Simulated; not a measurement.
Here is the system:

CdTe (rock salt)

Space group Fm-3m (No. 225); a = b = c = 6.1252 Å, α = β = γ = 90.00°

| atom | site | symmetry | x | y | z |
|---|---|---|---|---|---|
| Cd | 4a | m-3m | 0.0000 | 0.0000 | 0.0000 |
| Te | 4b | m-3m | 0.5000 | 0.5000 | 0.5000 |
(The calculation used a cell of 2 atoms; values per cell refer to that cell.)

The cubic crystal is stretched along [111] and shrunk across it; the ratio is the stretch along the axis over the stretch across it, 1 for the crystal above. The volume and the fractional atomic positions are held.

The numbers are results of PBE (plane waves to 420 eV, PAW, scalar-relativistic), not measurements. E is the zero-smearing estimate. Meshes differ from point to point; differences under 0.01 eV/atom mean nothing. k meshes: 12×12×12, 13×13×13, 14×14×14. CdTe was relaxed with its symmetry unable to fall. Spin-orbit coupling is left out, though Te is heavy. This is one of several known forms of CdTe; the measured ambient cells at hand have space group No. 216. The zero of ΔE is the cubic cell at ratio 1.

The scan covers ratio from 0.440 to 1.240 in 17 points.

Task: Which structure does the crystal take at the ratio 1/2?

Result: CsCl type, Pm-3m (No. 221).

Task: Is the higher-symmetry structure at ratio 1/2 a minimum or a maximum along the path?

Result: A maximum. Symmetry makes the energy stationary there.

Task: How far does the structure at ratio 1/2 lie above (+) or below (−) the one at ratio 1?

Result: 0.37 eV/atom.

(Under strain, the slope of the energy per volume gives the stress and its curvature an elastic modulus.)
